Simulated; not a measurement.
SiO2:
```
CELL_PARAMETERS angstrom
      4.94828     0.00000     0.00000
     -2.47414     4.28534     0.00000
      0.00000     0.00000     5.44127
ATOMIC_POSITIONS crystal
  Si 0.00000 0.47027 0.33333
  Si 0.52973 0.52973 0.00000
  Si 0.47027 0.00000 0.66667
  O  0.14537 0.73288 0.54797
  O  0.26712 0.41249 0.21464
  O  0.58751 0.85463 0.88130
  O  0.73288 0.14537 0.45203
  O  0.41249 0.26712 0.78536
  O  0.85463 0.58751 0.11870
```

Relaxed with PBEsol. Special points in fractions of this cell's reciprocal vectors: Γ (0.000, 0.000, 0.000); M (0.500, 0.000, 0.000); K (0.333, 0.333, 0.000); A (0.000, 0.000, 0.500); L (0.500, 0.000, 0.500); H (0.333, 0.333, 0.500).

**Question.** List the band energies nearest the valence-band maximum at these points for plane-wave PAW PBEsol.

**Answer.** In eV from the valence-band maximum; about four levels below and three above (degenerate sets whole), none deeper than 8.9 eV; points with the same levels are listed once.

```tsv
k	below	above
Γ	-1.00 -1.00 -0.69 -0.31 -0.31	5.72 9.06 9.06
M	-1.01 -0.76 -0.27 -0.04	7.95 8.72 9.41
K	-1.20 -1.20 -0.43 -0.43 0.00	8.62 8.62 9.15
A	-1.21 -0.22 -0.22 -0.09	7.67 7.67 8.81
L	-0.87 -0.84 -0.59 -0.18	8.55 9.08 9.40
H	-0.92 -0.92 -0.76 -0.57 -0.57	8.62 9.51 9.51
```

Space group P3_221. The cell was relaxed with PBEsol under the symmetry of its start.

Potentials: the earlier of the program's two PAW sets. The files were generated under PBE; for other functionals the program regenerates the frozen cores, and for LDA and PBEsol the local potential too.
